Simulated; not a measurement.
According to the unnamed program at the r²SCAN level (PAW), GaP in the wurtzite structure (P6_3mc) relaxes to a = 3.842 Å, c = 6.337 Å. Ga has 4 nearest neighbours from 2.36 Å (tetrahedral); P has 4 nearest neighbours from 2.36 Å (tetrahedral). Against the elements it lies at -0.52 eV/atom, with no fitted shifts.

The Kohn–Sham gap is 1.74 eV (direct). The valence maximum lies at Γ and the conduction minimum at Γ. The screened hybrid HSE06 puts the gap at 2.18 eV. Gap from r²SCAN with spin–orbit coupling: 1.71 eV. Electrons at the band edge weigh 0.13, 0.13, 1.1 mₑ (principal values).

An equation-of-state fit gives a bulk modulus of 87.2 GPa. Bader charges are Ga +0.92, P -0.92 e.

The first step of the workflow began from a Materials Project structure, measured or hypothetical; the Crystallography Open Database copy checked does not list it. It is not the phase usual at ambient conditions (space group No. 216). The r²SCAN relaxation kept the symmetry of its start; its stability against distortions is not shown here. The references are the lowest solids computed at this level, not always the standard phases. Spin–orbit coupling is left out wherever it is not named.

Potentials: the later of the program's two PAW sets.
